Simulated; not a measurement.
Input file for the program:

Input:
```yaml
crystal:
  lattice:
    - [-2.1093059421, 2.1093059421, 5.0021213303]
    - [2.1093059421, -2.1093059421, 5.0021213303]
    - [2.1093059421, 2.1093059421, -5.0021213303]
  atoms:
    - { symbol: La, position: [0.0, 0.0, 0.0] }
    - { symbol: P, position: [0.386285988, 0.386285988, 0.0] }
    - { symbol: P, position: [0.613714012, 0.613714012, 0.0] }
    - { symbol: Pd, position: [0.75, 0.25, 0.5] }
    - { symbol: Pd, position: [0.25, 0.75, 0.5] }
kpoints:
  mp_grid: { grid: [14, 14, 14] }
basis: { xc_grid: 2 }
hamiltonian:
  xc: pbe
  pseudopotentials: { kind: paw }
scf:
  occupations: { method: gaussian, width: 0.05 }
checkpoint: { read: metal.run }
output: { bader: true, populations: true }
```

Output (shortened):

```
La: projections on atomic orbitals take those of the free atom [Kr 4d10] 4f0 5s2 5p6 5d1 6s2, of charge +0.00 (hamiltonian.pseudopotentials.projection_atoms) …
Pseudopotential: La, paw, valence charge 11
Pseudopotential: P, paw, valence charge 5
Pseudopotential: Pd, paw, valence charge 18
Functional definition: PBE
Crystal: 5 atoms, lattice volume = 89.021 Å³
Basis set: ecut = 420 eV, 1701 PW (Γ), exchange–correlation on 80×80×80 points (8 copies of the dense FFT grid, shifted against one another)
Bands: 35, of which v1, the nominal top of the filled ones, is band 29 counted from 1 (28 counted from 0)
Symmetry: 16 space group operations
Space group: I4/mmm (ITA 139), of the structure as read, at distance tolerance 4.5e-5 Å
k-points: 244 of 2744
Stability of the state it starts from, as read at its close in the unpolarized treatment …
iter 1 solved again at ethr=2.04e-7 eV; its pass at ethr=3.10e-3 eV (dr2=1.16e-4 eV) is discarded
SCF iter   1: F=—  HF=-21712.241634 eV  |F-HF|=—  |Δ(HF+E_count)|=         —  Δρ=4.40e-7  dr2=8.49e-11  ethr=2.04e-7  ⟨swp⟩=3.9  Hψ=65782  notcnv=0
preconditioner: auto → Kerker (q_TF=auto, 2.533 Å⁻¹)
SCF iter   2: F=—  HF=-21712.241635 eV  |F-HF|=—  |Δ(HF+E_count)|=   4.59e-7  Δρ=2.93e-7  dr2=5.24e-11  ethr=1.00e-12  ⟨swp⟩=8.7  Hψ=44253  notcnv=0
SCF iter   3: F=-21712.241635 eV  HF=-21712.241635 eV  |F-HF|=1.09e-11  |Δ(HF+E_count)|=    0.00e0  Δρ=1.58e-7  dr2=1.98e-11  ethr=1.00e-12  ⟨swp⟩=1.0  Hψ=18091  notcnv=0
SCF 1 converged in 3 iterations: F = -21712.241635 eV  dr2 = 1.98e-11
SCF converged after 3 iterations
Free energy (F): -21712.241635 eV
Harris-Foulkes:  -21712.241635 eV  (|F-HF|=1.09e-11)
Internal energy: -21712.239850 eV  (E = F + TS)
E sigma→0 (E₀):  -21712.240742 eV
Entropy (-TS):   -0.001785 eV (-0.357 meV/atom)
Fermi energy:    15.247705 eV
--- Per-component energies (eV) ---
  E_band       = -385.547403
  E_kinetic    = 1365.908099
  E_local      = -5730.992984  (includes V_loc(G=0)·N_el)
  E_nonlocal   = 596.350861
  E_hartree    = 2409.894956
  E_xc         = -603.195698
  E_vxc        = -697.297732  (∫ρ·V_xc dr)
  E_paw        = -14056.800589  (= ΣΔE_a)
  E_vpaw       = -739.306013  (= ΣTr[D̂ρ^β])
  E_aug_tail   = 0.000435  (compensation charges beyond the density's cutoff)
  E_ewald      = -5693.404930
  E_smearing   = -0.001785  (= −TS)
  E_closure    = 0.000000  (closes the sum)
  Σ components = -21712.241635   (vs F -21712.241635, Δ=0.00e0)
  [band-id]    e_kinetic+e_local+e_nonlocal+2·e_hartree+e_vxc+e_vpaw+e_augmentation_tail = -385.547422   (vs E_band -385.547403, Δ=-1.90e-5)
--- Band table (eV; the first three rows and the last of 244) ---
  k-point 0: bands = ["-69.5538", "-69.5417", "-35.3627", "-35.3448", "-35.3226", "-35.3226", "-35.2381", "-35.2381", "-17.3321", "-1.1874", "-1.0567", "-1.0567", "2.1762", "5.3137", "8.0519", "10.0050", "10.0050", "10.6110", "11.6327", "11.6327", "11.6391", …
  k-point 1: bands = ["-69.5535", "-69.5420", "-35.3622", "-35.3452", "-35.3231", "-35.3180", "-35.2429", "-35.2377", "-17.3300", "-1.1828", "-1.1036", "-1.0711", "2.2774", "5.3100", "8.1292", "9.8462", "10.0500", "10.6923", "11.3201", "11.5251", "11.9884", …
  k-point 2: bands = ["-69.5527", "-69.5429", "-35.3610", "-35.3464", "-35.3245", "-35.3053", "-35.2561", "-35.2366", "-17.3243", "-1.2108", "-1.1704", "-1.1111", "2.5199", "5.3028", "8.3320", "9.5280", "10.1791", "10.8682", "11.1075", "11.1703", "12.0699", …
  k-point 243: bands = ["-69.5538", "-69.5417", "-35.3628", "-35.3447", "-35.3226", "-35.3226", "-35.2381", "-35.2381", "-17.3289", "-1.3205", "-1.0476", "-1.0476", "2.6013", "4.6519", "8.8178", "9.9658", "9.9658", "10.6468", "10.8694", "11.0237", "11.0237", …
--- Löwdin populations: 5 sites ---
  site symbol       q [e]
     0     La     11.1421
     1      P      5.3902
     2      P      5.3902
     3     Pd     17.2798
     4     Pd     17.2798
  spilling = 0.009085 (of n_electrons = 57.000000)
--- Bader charges: 5 sites ---
  site symbol  charge [e]  shift [e]
     0     La      1.5490     0.0000
     1      P     -0.5107     0.0038
     2      P     -0.5107     0.0038
     3     Pd     -0.2638     0.0038
     4     Pd     -0.2638     0.0038
  shift: an alarm, by how much a part of what the PAW files miss would move the charge. Where it is large, compare
  with a run on PAW files of another source; a small one proves nothing
  estimated error of the sums over rays = 7.0e-4 e
```

Cost: about 2.3 core-minutes (a rough figure) on shared cores.

The workflow started from a Materials Project entry (that database holds measured and hypothetical structures alike); the Crystallography Open Database copy checked does not list it. Whether it is the stable phase at ambient conditions was not checked. Symmetry was held in the PBE relaxation; of distortions, only those at the zone centre were tested. The run is not spin-polarised. Scalar-relativistic: spin–orbit coupling is off unless named, which matters more the heavier the elements.

Potentials: the later of the program's two PAW sets.

The program is a plane-wave DFT code.
